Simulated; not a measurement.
**Cr₃GeN, first-principles data**

Cr3GeN:
```cif
data_Cr6Ge2N2
_chemical_formula_sum 'Cr6 Ge2 N2'
_space_group_name_H-M_alt 'P 1'
_space_group_IT_number 1
_cell_length_a 5.22981
_cell_length_b 5.22981
_cell_length_c 3.94192
_cell_angle_alpha 90.000
_cell_angle_beta 90.000
_cell_angle_gamma 90.000
loop_
_space_group_symop_operation_xyz
  'x, y, z'
loop_
_atom_site_label
_atom_site_type_symbol
_atom_site_fract_x
_atom_site_fract_y
_atom_site_fract_z
_atom_site_occupancy
Cr1 Cr 0.20641 0.70641 0.92186 1
Cr2 Cr 0.70641 0.79359 0.07814 1
Cr3 Cr 0.79359 0.29359 0.92186 1
Cr4 Cr 0.29359 0.20641 0.07814 1
Cr5 Cr 0.50000 0.50000 0.50000 1
Cr6 Cr 0.00000 0.00000 0.50000 1
Ge1 Ge 0.00000 0.50000 0.44381 1
Ge2 Ge 0.50000 0.00000 0.55619 1
N1 N 0.00000 0.00000 0.00000 1
N2 N 0.50000 0.50000 0.00000 1
```

Space group P-42_1m (No. 113); conventional cell a = b = 5.2298 Å, c = 3.9419 Å, α = β = γ = 90.00°.

Method: plane-wave PAW PBEsol. The cell and atoms are relaxed at this level. Other levels are named where they apply.

Cell and energy:

Volume per atom: 10.78 Å³
Density: 7.47 g/cm³
Formation energy from the elements (no fitted shifts): -0.36 eV/atom

Electronic structure:

- Electronic character = metallic (no gap)
- Density of states at the Fermi level = 1.00 states/eV per atom (mean over ±0.08 eV)
- Gap with spin–orbit coupling = none (metallic)

Mechanics:

- Bulk modulus (Birch–Murnaghan fit) = 257 GPa
- Pressure derivative B′ = 4.5

Phonons:

Highest zone-centre frequency: 707 cm⁻¹
Zone-centre stability: no imaginary mode at Γ

The first step of the workflow began from a Materials Project structure, measured or hypothetical; the Crystallography Open Database files this formula in space group No. 113, but the cells were not matched. Its standing as an ambient phase is unchecked. Symmetry was held in the PBEsol relaxation. No spin polarisation was allowed. As this level gives no gap, phonon frequencies hold no LO–TO term and depend on the k-mesh and smearing (Fermi–Dirac, 0.1 eV here). The references are the lowest solids computed at this level, not always the standard phases (solids in place of the gases). Scalar-relativistic: spin–orbit coupling is off unless named, which matters more the heavier the elements.

Potentials: the later of the program's two PAW sets.
